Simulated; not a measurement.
Layers for a solidly mounted resonator

A comparison from first-principles data. An acoustic mirror alternates quarter-wave layers of high and low impedance; the larger the ratio, the fewer layers.

The reference row is bcc W. Each row is paired with the reference. Frequency 2 GHz, 3 pairs, polycrystalline averages.

Levels of theory: density: PBEsol, relaxed cell; longitudinal speed: PBEsol, elastic tensor, Hill average.

Model: Z = ρ v_l; layer = v_l/4f; ratio = larger Z over smaller Z; isolation ≈ 20 × 3 × log₁₀(ratio), up to a constant set by the substrate.

```
crystal             density (g/cm³)  v_l (km/s)  impedance (MRayl)  quarter wave (nm)  impedance ratio  isolation (dB)
------------------  ---------------  ----------  -----------------  -----------------  ---------------  --------------
Ge3N4 (Fd-3m)                  6.52        8.36              54.51               1050            1.866              16
β-Si3N4                        3.18       11.21              35.65               1400            2.853              27
bcc W, reference              19.45        5.23             101.72                654            1.000               0
GaAl2N3 (Cm, mS24)             4.26        9.06              38.60               1130            2.635              25
YN (rock salt)                 5.97        7.59              45.31                949            2.245              21
Zr3N4 (I-43d)                  7.27        7.72              56.12                965            1.813              16
```

Runs started from generated or typed cells of the structure named: Ge3N4; bcc W; Zr3N4. YN started from an α-GeTe-type cell and relaxed to rock salt. No claim is made that these are known or stable phases: GaAl2N3 (Cm, mS24). Over 15 meV/atom above the lowest phase of their formula at hand: Ge3N4 (50 meV/atom, PBEsol). Spin–orbit coupling is left out unless named.

Worked for β-Si3N4:

1. Z = 3.18 × 11.21 = 35.65 MRayl
2. quarter wave: 11.21 km/s/(4 × 2 GHz) = 1400 nm
3. impedance ratio: larger of 35.65/101.72 and its inverse = 2.853
4. isolation: 20 × 3 × log₁₀(2.853) = 27 dB

For bcc W, step by step:

- Z = 19.45 × 5.23 = 101.72 MRayl
- quarter wave: 5.23 km/s/(4 × 2 GHz) = 654 nm

Ranking by impedance ratio, highest first: β-Si3N4 (2.853 ± 0.090), GaAl2N3 (Cm, mS24) (2.635 ± 0.083), YN (2.245 ± 0.071), Ge3N4 (1.866 ± 0.059) ≈ Zr3N4 (1.813 ± 0.057). The ± follows from allowances picked for this note (density 1 %, longitudinal speed 3 %), carried to first order and added in quadrature, each row's own inputs moving alone; ≈ joins neighbours closer than their two ± added in quadrature.

Sputtered films are textured or amorphous and softer than these crystals; shear waves need a mirror of their own. Where several phases of a formula are at hand, those over 0.1 eV/atom above the lowest were not drawn (by r²SCAN where it compared them, else by the largest value; a layered or molecular lowest phase counts only with a dispersion term); other phases could lie lower still. Rows are a sample by related chemistry or structure, familiar materials first, kept where one row at least reaches a ratio of 2.5. Limits of the draw: impedance over 8 MRayl; for moduli and speeds, an anisotropy index under 2.5, no layered crystals; no unfamiliar magnets, and cubic perovskites only if shown or known to be stable. As a rule kept out of such tables: 4f compounds, open-shell compounds run without a Hubbard term, cells found unstable in the tests at hand, cells close to a higher symmetry, and runs set to a pressure or over 12 % in volume from the crystal's fullest run.
